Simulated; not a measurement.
CaO (rock salt, Fm-3m) under volume change, DFT-LDA with PAW potentials, scaled uniformly.

```csv
V (Å³/atom),E − E(relaxed) (meV/atom),P (GPa),gap on the k-mesh (eV)
11.870,50.2,14.93,3.35
12.261,?,?,?
12.653,5.0,4.18,3.43
13.044,0.0,-0.01,3.45
13.435,4.5,-3.58,3.47
13.827,17.2,-6.62,3.48
14.218,?,?,?
```

**Question.** Some entries are withheld; supply them.

**Answer.** 
- 12.261, E − E(relaxed) (meV/atom): 21.0
- 12.261, P (GPa): 9.12
- 12.261, gap on the k-mesh (eV): 3.39
- 14.218, E − E(relaxed) (meV/atom): 36.5
- 14.218, P (GPa): -9.20
- 14.218, gap on the k-mesh (eV): 3.49

**Question.** What does a third-order Birch–Murnaghan fit give for V₀, B₀ and B′?

**Answer.** V₀ = 13.04 Å³/atom, B₀ = 129 GPa, B′ = 4.4.

**Question.** How does the gap respond to pressure near equilibrium?

**Answer.** dE_g/d ln V ≈ 0.8 eV, so dE_g/dP = −(dE_g/d ln V)/B₀ ≈ -5.8 meV/GPa (for the gap sampled on this mesh).

The cell was relaxed with LDA under the symmetry of its start; phonons on a q-mesh show no instability.

Potentials: the later of the program's two PAW sets.
